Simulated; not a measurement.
MoPt (rock salt), relaxed and computed with several functionals (plane waves, PAW).

| functional | a (Å) | ΔH_f (eV/atom) | B₀ by P(V) fit (GPa) |
|---|---|---|---|
| PBEsol | 5.182 | 0.77 | 220 |
| r²SCAN | 5.216 | 0.73 | 213 |
| PBE | 5.244 | 0.71 | 197 |

Typed or built starts, not in the databases checked: MoPt, rock salt. All cells were relaxed under the symmetry of their starts (and spin orders); stability against distortions was not tested throughout. Rows with no word on spin ran without spin polarisation. Spin–orbit coupling is left out wherever it is not named.

Potentials: the earlier of the program's two PAW sets. The files were generated under PBE; for other functionals the program regenerates the frozen cores, and for LDA and PBEsol the local potential too.

The program is a plane-wave DFT code.

Formation energies count from the lowest solids of the elements computed at the same level, not from gases.
